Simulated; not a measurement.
Starting cell, CaTiO3 (cubic perovskite):

```
CELL_PARAMETERS angstrom
      3.88239     0.00000     0.00000
      0.00000     3.88239     0.00000
      0.00000     0.00000     3.88239
ATOMIC_POSITIONS crystal
  Ca 0.00000 0.00000 0.00000
  Ti 0.50000 0.50000 0.50000
  O  0.00000 0.50000 0.50000
  O  0.50000 0.50000 0.00000
  O  0.50000 0.00000 0.50000
```

In this cell atom 5 (O, nearest neighbour Ti at 1.941 Å; its periodic images, 3.9 Å or more away, move with it) is moved by u·(0.707, 0.707, 0.000) + v·(0.000, 0.000, 1.000); the rest is frozen.

The numbers are results of PBE (plane waves to 420 eV, PAW, scalar-relativistic), not measurements. k mesh 7×7×7 (Γ-centred), Fermi-Dirac smearing 0.05 eV. Points where atoms come too close for the PAW data are left out (x in tables, blank in figures). Fu and Fv are the components of the force on the atom. CaTiO3 is run without spin polarisation. CaTiO3 was relaxed with its symmetry unable to fall. The PAW data are the program's earlier set. This is a high-temperature form of CaTiO3.

| Fv (eV/Å) | u = -0.640 | u = -0.320 | u = 0.000 | u = 0.320 | u = 0.640 |
|---|---|---|---|---|---|
| v = -0.640 | x | [?] | [?] | [?] | x |
| v = -0.320 | x | 1.01 | 1.06 | 1.01 | x |
| v = 0.000 | x | 0.00 | 0.00 | 0.00 | x |
| v = 0.320 | x | -1.01 | -1.06 | -1.01 | x |
| v = 0.640 | x | [?] | [?] | [?] | x |

Problem. Fill in the missing entries.

Solution. 
- v = -0.640, u = -0.320: 3.01
- v = -0.640, u = 0.000: 2.75
- v = -0.640, u = 0.320: 3.01
- v = 0.640, u = -0.320: -3.01
- v = 0.640, u = 0.000: -2.75
- v = 0.640, u = 0.320: -3.01

(For displaced atoms, the force is minus the slope of the energy, and its curvature is a force constant, which sets phonon frequencies.)
